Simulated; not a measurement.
BaInHO2:
```xyz
5
Lattice="4.2840 0.0000 0.0000 0.0000 4.2840 0.0000 0.0000 0.0000 3.8807" Properties=species:S:1:pos:R:3 pbc="T T T"
Ba     2.1420     2.1420     1.9403
In     0.0000     0.0000     0.0000
O      2.1420     0.0000     0.0000
O      0.0000     2.1420     0.0000
H      0.0000     0.0000     1.9403
```

Relaxed with PBEsol. Independent-particle spectrum: no excitons, no local fields, no scissors shift; 0.1 eV broadening; ε₁ of the summed bands alone.

### Question
Tabulate the dielectric function from DFT-PBEsol with PAW potentials.

### Answer


| E (eV) | ε₁ xx | ε₂ xx | ε₁ zz | ε₂ zz |
|---|---|---|---|---|
| 0.0 | 5.21 | 0.00 | 5.83 | 0.00 |
| 0.5 | 5.24 | 0.00 | 5.92 | 0.00 |
| 1.0 | 5.37 | 0.00 | 6.31 | 0.00 |
| 1.5 | 5.65 | 0.02 | 6.45 | 1.15 |
| 2.0 | 6.26 | 0.30 | 6.04 | 1.21 |
| 2.5 | 6.29 | 0.84 | 6.08 | 1.18 |
| 3.0 | 6.65 | 1.09 | 6.43 | 1.24 |
| 3.5 | 7.09 | 2.13 | 7.18 | 1.53 |
| 4.0 | 7.27 | 3.41 | 8.74 | 2.76 |
| 4.5 | 5.61 | 4.78 | 5.95 | 6.91 |
| 5.0 | 5.01 | 4.76 | 5.27 | 6.69 |
| 5.5 | 4.46 | 6.60 | 4.61 | 4.89 |
| 6.0 | 2.33 | 5.42 | 1.85 | 7.31 |
| 6.5 | 2.35 | 4.69 | 2.03 | 6.08 |
| 7.0 | 0.93 | 4.50 | 0.58 | 5.25 |
| 7.5 | 1.19 | 2.94 | 0.76 | 3.33 |
| 8.0 | 2.72 | 2.62 | 2.66 | 3.85 |
| 8.5 | 2.40 | 4.80 | 0.89 | 5.50 |
| 9.0 | 1.12 | 4.88 | -0.40 | 3.84 |
| 9.5 | -0.35 | 3.13 | -0.13 | 3.12 |
| 10.0 | 0.96 | 3.11 | -0.23 | 2.90 |
| 10.5 | 0.31 | 3.54 | 0.02 | 2.81 |
| 11.0 | -0.82 | 2.19 | -1.01 | 2.17 |
| 11.5 | 0.04 | 1.43 | -0.16 | 1.17 |
| 12.0 | 0.38 | 1.49 | 0.16 | 1.07 |

With all bands, ε∞ without local fields is 5.43 (xx = yy), 6.06 (zz). DFPT, with local fields, gives 5.29 (xx = yy), 5.90 (zz).

Space group P4/mmm. The start of the workflow was typed in or built on a structure type; neither database checked (COD, Materials Project) lists it. Its standing as an ambient phase is unchecked. The PBEsol relaxation kept the symmetry of its start. At this level the phase is dynamically unstable (imaginary phonons). Scalar-relativistic: spin–orbit coupling is off unless named, which matters more the heavier the elements.

Potentials: the earlier of the program's two PAW sets. The files were generated under PBE; for other functionals the program regenerates the frozen cores, and for LDA and PBEsol the local potential too.
